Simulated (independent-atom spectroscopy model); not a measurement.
Calculated thin-foil intensities (RBEB ionisation, xraylib yields and rates) for an ideal detector. Only a fixed set of main lines is modelled (Kα, Kβ; from Sc Lℓ, Lη, Lα, Lβ1-4,6,15, Lγ1-3; from Gd Mα and Mβ, which are rough), and Siegbahn partners within 80 eV are merged at their weighted mean. Lines under 0.5 % are left out. Conditions: 300 keV beam, spectrum up to 20 keV.

Question: Which composition gives this spectrum?

```
energy (keV)  relative intensity
       0.556                 8.0
       0.568                 2.3
       0.637                60.2
       0.648                18.6
       0.720                 3.7
       1.740                26.9
       1.836                0.75
       5.895               100.0
       6.490                13.4
```

In this model the signal per atom, relative to the largest, is 1.00 for the peak at 5.895, 0.807 for the peak at 1.740.

A. Mn₃Si
B. MnSi
C. Mn₂Si
D. Mn₅Si₃

Answer: A. Assignments: 0.556 Mn Lℓ, 0.568 Mn Lη, 0.637 Mn Lα1,2, 0.648 Mn Lβ1, 0.720 Mn Lβ3,4, 1.740 Si Kα1,2, 1.836 Si Kβ1,3, 5.895 Mn Kα1,2, 6.490 Mn Kβ1,3. Intensity over signal per atom gives Mn 100.0/1.00 ≈ 100, Si 26.9/0.807 ≈ 33, in the ratio 3 : 1.
